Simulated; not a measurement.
# How far is this Cs4La3B from the hull?

These are results of DFT PBE, scalar-relativistic, plane waves, PAW, not measurements. All cells share a 420 eV cutoff and Γ-centred k meshes spaced about 0.3 Å⁻¹ or finer (0.25 for metals, 2π included). No spin polarisation.

Energies over the elements count from the elements' standard structures at the same level, with no fitted energy shifts.

These are static total energies at zero pressure.

The competitors are the elements and 2 reference phases of this chemical system (from databases or known types: LaB4, LaB6), relaxed at the same level; other known phases may be missing.

The candidate was reached from: a relaxed cell, shaken at random and relaxed again.

```
Cs La B
1.0
     4.45582   -2.57211    0.00000
     4.45582    2.57211    0.00000
    -0.05481    0.00000   23.45836
Cs La B
4 3 1
Direct
  0.49828 0.49828 0.78555
  0.16723 0.16723 0.18925
  0.49540 0.49540 0.39360
  0.16166 0.16166 0.59158
  0.50026 0.50026 0.03216
  0.83357 0.83357 0.03193
  0.16633 0.16633 0.93485
  0.16697 0.16697 0.04109
```

The lowest competing mixture at this composition:

| phase | space group | source | share of atoms | ΔE_f (eV/atom) |
| --- | --- | --- | --- | --- |
| Cs | - | element | 0.5000 | -0.0025 |
| La | - | element | 0.3438 | 0.000 |
| LaB4 | P4/mbm (No. 127) | Materials Project | 0.1562 | -0.565 |

The lowest database cell of Cs (-0.0025) lies slightly below the reference, hence the non-zero entry.

Task: What are the hull's energy here, the candidate's formation energy and its margin?

Result: The hull lies at -0.090 eV/atom, the weighted sum of the last column. The candidate has 0.269 eV/atom, which is 0.36 eV/atom above it. A phase this far over the hull is unlikely to be made.
